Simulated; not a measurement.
An elastic tensor (GPa, Voigt order, standard axes) from DFT-r²SCAN with PAW potentials:

|  | 1 | 2 | 3 | 4 | 5 | 6 |
|---|---|---|---|---|---|---|
| 1 | 86.0 | 50.0 | 43.0 | -0.1 | 0.0 | 0.0 |
| 2 | 50.0 | 86.0 | 43.0 | 0.1 | 0.0 | 0.0 |
| 3 | 43.0 | 43.0 | 93.6 | 0.0 | 0.0 | 0.0 |
| 4 | -0.1 | 0.1 | 0.0 | 16.7 | 0.0 | 0.0 |
| 5 | 0.0 | 0.0 | 0.0 | 0.0 | 16.7 | -0.1 |
| 6 | 0.0 | 0.0 | 0.0 | 0.0 | -0.1 | 18.0 |

**Question.** Which of these materials gives this?
A) AlZnNO, P3m1 (Al on 1b, Zn on 1c, O on 1b, N on 1c)
B) MgCdS2, P3m1 (Cd on 1b, S on 1b, Mg on 1c, S on 1c)
C) ScAlN2, P3m1 (Sc on 1b, N on 1b, Al on 1c, N on 1c)
D) CdSnN2, R-3m (Cd on 3a, Sn on 3b, N on 6c)

**Answer.** B, MgCdS2, P3m1 (Cd on 1b, S on 1b, Mg on 1c, S on 1c)

The start of the workflow was typed in or built on a structure type; neither database checked (COD, Materials Project) lists it. Whether it is the stable phase at ambient conditions was not checked. The r²SCAN relaxation kept the symmetry of its start; its stability against distortions is not shown here. The volume moved by 24 % from the start of the relaxation.

Potentials: the earlier of the program's two PAW sets. The files were generated under PBE; for other functionals the program regenerates the frozen cores, and for LDA and PBEsol the local potential too.
